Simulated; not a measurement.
## Why doesn't this ZrPO3 calculation finish?

System: ZrPO3, a thin unrelaxed slab with vacuum; the cell holds 5 atoms.

These are results of DFT, PBE, PAW, plane waves, scalar-relativistic, not measurements.

```yaml
crystal:
  lattice:
    - [3.926187, 0.0, 0.0]
    - [-0.002078, -5.481246, 0.0]
    - [0.0, 0.0, 12.979175]
  atoms:
    - { symbol: P, position: [0.001764, 0.632514, 0.150271] }
    - { symbol: O, position: [0.49275, 0.900569, 0.052903] }
    - { symbol: O, position: [0.9609, 0.144411, 0.152416] }
    - { symbol: O, position: [0.477146, 0.394674, 0.053933] }
    - { symbol: Zr, position: [0.471989, 0.151355, 0.15613] }
hamiltonian:
  xc: pbe
  pseudopotentials: { kind: paw }
basis:
  ecutwfc: 420
kpoints:
  mp_grid: { grid: [6, 4, 1] }
scf:
  occupations: { method: fermi_dirac, width: 0.03 }
  lower_state_search: "off"
  algorithm: density_mixing
  max_iter: 60
  mixing: { algorithm: anderson, ndim: 1, beta: 0.2, preconditioner: none }
output:
  forces: true
  stress: false
```

The starting density is a sum of atomic densities corrected by a trained network, so it is already close to self-consistency.

Launched as:
```sh
dft run input.yaml --threads 2 --pin off --max-ram 5120MiB --backend cpu --events-out ev --progress --plain --runs-dir out
```

It took 20 s on 2 threads of Arm Neoverse V2, with other jobs on the host, peak memory 0.41 GiB.

```
iteration  Harris–Foulkes energy + 6638 (eV)  density residual (eV)
        1                             0.4300               1.05e+00
        2                             0.4597               1.12e+00
        3                             0.4295               1.25e+00
        4                             0.4270               1.64e+00
        5                             0.3499               1.97e+00
        6                             0.3542               2.74e+00
       12                             0.1261               6.41e+00
       17                            -0.3540               7.01e+00
       22                             0.0588               7.21e+00
       28                             0.0468               7.35e+00
       33                            -0.3944               7.39e+00
       39                            -0.4003               7.44e+00
       44                             0.0382               7.48e+00
       49                            -0.4064               7.49e+00
       55                            -0.4029               7.47e+00
       56                             0.0360               7.49e+00
       57                            -0.4069               7.50e+00
       58                             0.0364               7.23e+00
       59                            -0.3532               7.21e+00
       60                             0.0402               7.19e+00
```

The run ends with: did not converge after 60 iterations: dr2 = 7.19e0 (threshold 1.00e-7), under the density mixer `anderson` [...]

What is going wrong, and which changes make it converge?

The run falls into a cycle of 2 steps and the residual stays around 7e+00 eV: the energy estimate swings by 0.45 eV, as each step overshoots and the next one undoes it. The setting at fault is “linear mixing, β 0.2, no preconditioner”: with the default settings (MSR1 mixing, preconditioner LDOS) the same cell converges in 10 iterations, without spin polarisation. Changes that cure it: mixing history raised to 8 (12 iterations). Makes the iteration stable but too slow for the limit: Kerker preconditioner added (not converged after 60 iterations); β lowered to 0.05 (not converged after 60 iterations). No help: β raised to 0.5 (cycles, last residual 3e+03 eV).
